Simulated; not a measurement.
Os (hcp (Mg type), P6_3/mmc) at seven volumes, DFT-LDA with PAW potentials, shape and atoms relaxed at each. One row is withheld.

| V (Å³/atom) | P (GPa) |
|---|---|
| 12.467 | 52.78 |
| 12.878 | 32.10 |
| 13.289 | ? |
| 13.700 | -0.01 |
| 14.111 | -12.36 |
| 14.522 | -22.74 |
| 14.933 | -31.44 |

### Question
Fit the shown pressures and predict the withheld one.

### Answer
P = (3/2)B₀(x^(7/2) − x^(5/2))[1 + (3/4)(B′ − 4)(x − 1)] with x = (V₀/V)^(2/3). Least squares on the six rows gives V₀ = 13.700 Å³/atom, B₀ = 448 GPa, B′ = 4.74. At V = 13.289, x = 1.0205 and P = 14.67 GPa. The run itself gave 14.68 GPa.

The LDA relaxation kept the symmetry of its start; of distortions, only those at the zone centre were tested. No spin polarisation was allowed. Scalar-relativistic: spin–orbit coupling is off unless named, which matters more the heavier the elements.

Potentials: the earlier of the program's two PAW sets. The files were generated under PBE; for other functionals the program regenerates the frozen cores, and for LDA and PBEsol the local potential too.
